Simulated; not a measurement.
Is this NbSnP₆ stable against decomposition?

Level of theory: DFT PBE, scalar-relativistic, plane waves, PAW. All cells share a 420 eV cutoff and Γ-centred k meshes spaced at most about 0.3 Å⁻¹ (about 0.25 or finer for metals, 2π included). No spin polarisation.

The zero of energy is the elements' standard structures at the same level; no fitted shifts are applied. The references include grey tin and black phosphorus.

These are static total energies at zero pressure. The reference form of P is held partly by dispersion forces, which this level lacks.

The competitors are the elements and 12 reference phases of this chemical system (from databases or known types, among them Nb2P, Nb3P, Nb3Sn, Nb5P3, Nb6Sn5, Nb7P4, NbP, NbP2), relaxed at the same level; other known phases may be missing.

The candidate was reached from: ordered mixture on the cation sites of rhenium trioxide.

```
Nb Sn P
1.0
     0.00000    4.97424    4.97424
     4.97424    0.00000    4.97424
     4.97424    4.97424    0.00000
Nb Sn P
1 1 6
Cartesian
  0.0000 0.0000 0.0000
  4.9742 4.9742 4.9742
  2.4030 4.9742 4.9742
  7.5455 4.9742 4.9742
  4.9742 2.4030 4.9742
  4.9742 7.5455 4.9742
  4.9742 4.9742 2.4030
  4.9742 4.9742 7.5455
```

The lowest competing mixture at this composition:

| phase | space group | source | share of atoms | ΔE_f (eV/atom) |
| --- | --- | --- | --- | --- |
| P | - | element | 0.1250 | -0.0005 |
| NbP2 | C2/m (No. 12) | Materials Project | 0.3750 | -0.729 |
| SnP3 | R-3m (No. 166) | Materials Project | 0.5000 | -0.040 |

The lowest database cell of P (-0.0005) lies slightly below the reference, hence the non-zero entry.

Problem. What are the hull's energy here, the candidate's formation energy and its margin?

Solution. The hull lies at -0.293 eV/atom, the weighted sum of the last column. The candidate has 1.015 eV/atom, which is 1.31 eV/atom above it. The candidate matches no cell in the subsets of the Crystallography Open Database and the Materials Project at hand. The margin is far too high for a likely synthesis.
